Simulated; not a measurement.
In DFT-PBEsol with PAW potentials, La3In in the Cu3Au type structure (Pm-3m) relaxes to a = 4.967 Å. In has 12 nearest neighbours from 3.51 Å (cuboctahedral). Its formation energy from the elements is -0.32 eV/atom, with no fitted shifts.

Electronic character: metallic (no gap). Gap from PBEsol with spin–orbit coupling: none (metallic).

An equation-of-state fit gives a bulk modulus of 43.6 GPa. The relaxed-ion elastic constants in GPa are C11 = 65.8, C12 = 32.5, C44 = 28.6. The elastic constants imply a Debye temperature near 189 K. The highest mode at Γ lies at 104 cm^-1.

The workflow started from a Materials Project entry (that database holds measured and hypothetical structures alike); the Crystallography Open Database files this formula in space group No. 221, but the cells were not matched. Whether it is the stable phase at ambient conditions was not checked. The cell was relaxed with PBEsol under the symmetry of its start; of distortions, only those at the zone centre were tested. As this level gives no gap, shear constants depend on the k-mesh and smearing (Fermi–Dirac, 0.1 eV here). As this level gives no gap, phonon frequencies hold no LO–TO term and depend on the k-mesh and smearing (Fermi–Dirac, 0.1 eV here). The references are the lowest solids computed at this level, not always the standard phases. Scalar-relativistic: spin–orbit coupling is off unless named, which matters more the heavier the elements.

Potentials: the later of the program's two PAW sets.
